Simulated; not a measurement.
Input:

Input:
```yaml
crystal:
  lattice:
    - [-1.546712638, 1.546712638, 6.9757695752]
    - [1.546712638, -1.546712638, 6.9757695752]
    - [1.546712638, 1.546712638, -6.9757695752]
  atoms:
    - { symbol: Zr, position: [0.1685947383, 0.1685947383, 0.0] }
    - { symbol: Zr, position: [0.8314052617, 0.8314052617, 0.0] }
    - { symbol: Cd, position: [0.5, 0.5, 0.0] }
kpoints:
  mp_grid: { grid: [18, 18, 18] }
  band_path:
    path:
      - [[0.0, 0.0, 0.0], [0.0, 0.0, 0.5], [0.25, 0.25, 0.25], [0.0, 0.5, 0.0], [0.0, 0.0, 0.0], [0.5, 0.5, -0.5], [0.2622906549, 0.7377093451, -0.2622906549]]  # Γ-X-P-N-Γ-M-S
      - [[-0.2622906549, 0.2622906549, 0.2622906549], [0.0, 0.0, 0.0]]  # S_0-Γ
      - [[0.0, 0.0, 0.5], [-0.0245813098, 0.0245813098, 0.5]]  # X-R
      - [[0.5, 0.5, -0.0245813098], [0.5, 0.5, -0.5]]  # G-M
    npoints: 12
hamiltonian:
  xc: r2scan
  pseudopotentials: { kind: paw }
scf:
  n_extra_bands: 8
  convergence: { dr2_threshold: 0.0000000001 }
  occupations: { method: gaussian, width: 0.1 }
checkpoint: { write: metal.run }
output:
  forces: true
  stress: true
  eigenvalues: true
  cutoff_correction: 700 eV
  dos:
    e_range: [-15.0, 12.0]
    de: 0.05
    nscf_kmesh: { grid: [28, 28, 28] }
    projected: { site_lists: { cell: [Cd, Zr] } }
```

Output (shortened):

```
basis.fft_grid_basis auto: the FFT boxes are laid along the combinations [[1, 0, 1], [0, 1, 1], [0, 0, 1]] of the cell's own vectors, 3.093, 3.093 and 7.311 Å …
Pseudopotential: Zr, paw, valence charge 12
Pseudopotential: Cd, paw, valence charge 20
Functional definition: r2SCAN
Crystal: 3 atoms, lattice volume = 66.753 Å³
Basis set: ecut = 500 eV, 1717 PW (Γ), FFT grids on a1+a3, a2+a3, a3, exchange–correlation on 96×96×216 points (64 copies of the dense FFT grid, shifted against one another)
Bands: 30, of which v1, the nominal top of the filled ones, is band 22 counted from 1 (21 counted from 0)
Symmetry: 16 space group operations
Space group: I4/mmm (ITA 139), of the structure as read, at distance tolerance 4.1e-5 Å
k-points: 480 of 5832
SCF iter   1: F=—  HF=-16658.574965 eV  |F-HF|=—  |Δ(HF+E_count)|=         —  Δρ=7.16e-3  dr2=3.45e-2  dr2_τ=1.75e-2  ethr=1.77e-3  ⟨swp⟩=4.3  Hψ=49870  notcnv=0
preconditioner: auto → Kerker (q_TF=auto, 2.545 Å⁻¹)
SCF iter   2: F=—  HF=-16658.639704 eV  |F-HF|=—  |Δ(HF+E_count)|=   6.47e-2  Δρ=4.96e-3  dr2=1.80e-2  dr2_τ=5.37e-4  ethr=7.84e-5  ⟨swp⟩=2.0  Hψ=29581  notcnv=0  defer=1139
SCF iter   3: F=—  HF=-16658.641121 eV  |F-HF|=—  |Δ(HF+E_count)|=   1.42e-3  Δρ=8.26e-4  dr2=3.19e-4  dr2_τ=1.37e-4  ethr=4.10e-5  ⟨swp⟩=2.0  Hψ=23361  notcnv=0  defer=1139
SCF iter   4: F=—  HF=-16658.641402 eV  |F-HF|=—  |Δ(HF+E_count)|=   2.81e-4  Δρ=3.91e-4  dr2=1.42e-4  dr2_τ=2.36e-6  ethr=7.25e-7  ⟨swp⟩=2.0  Hψ=20990  notcnv=0  defer=1139
SCF iter   5: F=—  HF=-16658.641441 eV  |F-HF|=—  |Δ(HF+E_count)|=   3.82e-5  Δρ=1.51e-4  dr2=2.16e-5  dr2_τ=4.24e-7  ethr=3.24e-7  ⟨swp⟩=2.0  Hψ=15686  notcnv=0  defer=1139
SCF iter   6: F=—  HF=-16658.641446 eV  |F-HF|=—  |Δ(HF+E_count)|=   5.35e-6  Δρ=3.74e-5  dr2=8.70e-7  dr2_τ=4.52e-8  ethr=4.91e-8  ⟨swp⟩=2.4  Hψ=20427  notcnv=0  defer=1139
SCF iter   7: F=—  HF=-16658.641454 eV  |F-HF|=—  |Δ(HF+E_count)|=   7.64e-6  Δρ=1.39e-5  dr2=1.53e-7  dr2_τ=3.07e-9  ethr=1.98e-9  ⟨swp⟩=2.0  Hψ=18888  notcnv=0  defer=1139
SCF iter   8: F=—  HF=-16658.641454 eV  |F-HF|=—  |Δ(HF+E_count)|=   2.24e-7  Δρ=5.19e-6  dr2=1.98e-8  dr2_τ=5.26e-10  ethr=3.47e-10  ⟨swp⟩=2.1  Hψ=19548  notcnv=0  defer=1139
SCF iter  11: F=-16658.641454 eV  HF=-16658.641454 eV  |F-HF|=3.64e-12  |Δ(HF+E_count)|=  1.46e-11  Δρ=8.80e-8  dr2=8.61e-12  dr2_τ=5.08e-13  ethr=1.00e-12  ⟨swp⟩=8.3  Hψ=55907  notcnv=0
SCF 1 converged in 11 iterations: F = -16658.641454 eV  dr2 = 8.61e-12
NSCF: frozen V_eff on 112 k-points
NSCF: frozen V_eff on 1639 k-points
SCF converged after 11 iterations
Free energy (F): -16658.641454 eV
Harris-Foulkes:  -16658.641454 eV  (|F-HF|=3.64e-12)
Internal energy: -16658.627637 eV  (E = F + TS)
E sigma→0 (E₀):  -16658.634545 eV
Entropy (-TS):   -0.013817 eV (-4.606 meV/atom)
Estimated correction to a cutoff of 700 eV: -0.009245 eV
Fermi energy:    14.314167 eV
--- Per-component energies (eV) ---
  E_band       = -618.320677
  E_kinetic    = 1168.916863
  E_local      = -4639.785539  (includes V_loc(G=0)·N_el)
  E_nonlocal   = 191.773507
  E_hartree    = 2002.704283
  E_xc         = -480.095943
  E_vxc        = -669.267232  (∫ρ·V_xc dr)
  E_paw        = -10044.966558  (= ΣΔE_a)
  E_vpaw       = -718.059266  (= ΣTr[D̂ρ^β])
  E_aug_tail   = 0.000024  (compensation charges beyond the density's cutoff)
  E_vtau       = 42.692396  (kinetic-family band-sum trace: ∫τ·v_τ [+ j·A + Jᵃ·Aᵃ] dr)
  E_ewald      = -4856.280021
  E_core_change = -0.894254  (= ΣΔE_core)
  E_smearing   = -0.013817  (= −TS)
  E_closure    =  0.000000  (closes the sum)
  Σ components = -16658.641454   (vs F -16658.641454, Δ=0.00e0)
  [band-id]    e_kinetic+e_local+e_nonlocal+2·e_hartree+e_vxc+e_vpaw+e_augmentation_tail+e_vtau = -618.320680   (vs E_band -618.320677, Δ=-3.16e-6)
--- Forces (eV/Å), atoms counted from 1 ---
  atom   1  Zr     0.00000000     0.00000000    -0.00065419
  atom   2  Zr     0.00000000     0.00000000     0.00065419
  atom   3  Cd     0.00000000     0.00000000     0.00000000
  max |Σ_I F_I| component: 1.04e-17 eV/Å
--- Stress (GPa, compression-positive) ---
       -0.004424       0.000000       0.000000
        0.000000      -0.004424       0.000000
        0.000000       0.000000      -0.002760
  P = ⅓ Tr σ = -0.0039 GPa (-0.039 kbar)
--- Band table (eV; the first three rows and the last of 480) ---
  k-point 0: bands = ["-91.2081", "-51.3261", "-51.3261", "-51.2996", "-36.1298", "-36.0096", "-13.7268", "-13.1522", "-13.1432", "-13.1432", "-12.9547", "-12.9547", "4.7692", "5.0814", "5.6438", "5.6438", "5.8545", "6.9498", "10.7217", "11.5285", "12.5435", …
  k-point 1: bands = ["-91.2080", "-51.3268", "-51.3267", "-51.2995", "-36.1235", "-36.0068", "-13.7179", "-13.2145", "-13.1655", "-13.0984", "-12.9807", "-12.9725", "4.8021", "5.1103", "5.6248", "5.6290", "5.8322", "7.0662", "10.8583", "11.6036", "12.6445", …
  k-point 2: bands = ["-91.2078", "-51.3287", "-51.3286", "-51.2992", "-36.1053", "-35.9988", "-13.6934", "-13.2911", "-13.2292", "-13.0709", "-13.0526", "-13.0236", "4.8993", "5.1872", "5.5719", "5.5865", "5.7637", "7.4132", "11.2472", "11.8160", "12.9340", …
  k-point 479: bands = ["-91.2080", "-51.3261", "-51.3261", "-51.2996", "-36.1295", "-36.0099", "-13.7183", "-13.1618", "-13.1430", "-13.1430", "-12.9548", "-12.9548", "4.7686", "5.0752", "5.6448", "5.6448", "5.8546", "7.4265", "9.2404", "12.0359", "12.5788", …
```

Cost: roughly 4 core-minutes on shared cores.

The workflow started from a Materials Project entry (that database holds measured and hypothetical structures alike); the Crystallography Open Database copy checked does not list it. With Zr and Cd taken as one species the cell is close to face-centred cubic (Fm-3m), slightly stretched along c, so it may be an ordered model of a mixed-site phase. Whether it is the stable phase at ambient conditions was not checked. The cell was relaxed with r²SCAN under the symmetry of its start; whether a distortion lowers the energy is not shown. No spin polarisation was allowed. Scalar-relativistic: spin–orbit coupling is off unless named, which matters more the heavier the elements.

Potentials: the later of the program's two PAW sets.

The program is a plane-wave DFT code.
